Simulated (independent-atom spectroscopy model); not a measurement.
ThSi: electron backscattering and penetration

Material: ThSi, density 8.969 g/cm³ (from a cell in the Crystallography Open Database). Monte Carlo simulation with 6000 electron tracks, free-atom Dirac elastic cross sections and the Joy-Luo stopping power; no straggling, secondaries or channelling.

Beam tilt 0° from the normal.

| beam (keV) | backscatter coefficient | mean exit energy / beam energy | depth holding 99 % of tracks (nm) | median deposition depth (nm) | radius holding 90 % of exits (nm) |
| --- | --- | --- | --- | --- | --- |
| 2 | 0.41 | 0.73 | 47 | 13 | 20 |
| 5 | 0.44 | 0.75 | 150 | 42 | 70 |
| 30 | 0.47 | 0.77 | 2100 | 620 | 1100 |

Run: 1.3 s of CPU time on 1 thread of Intel(R) Xeon(R) Processor @ 2.60GHz (shared host), peak memory 0.87 GiB.
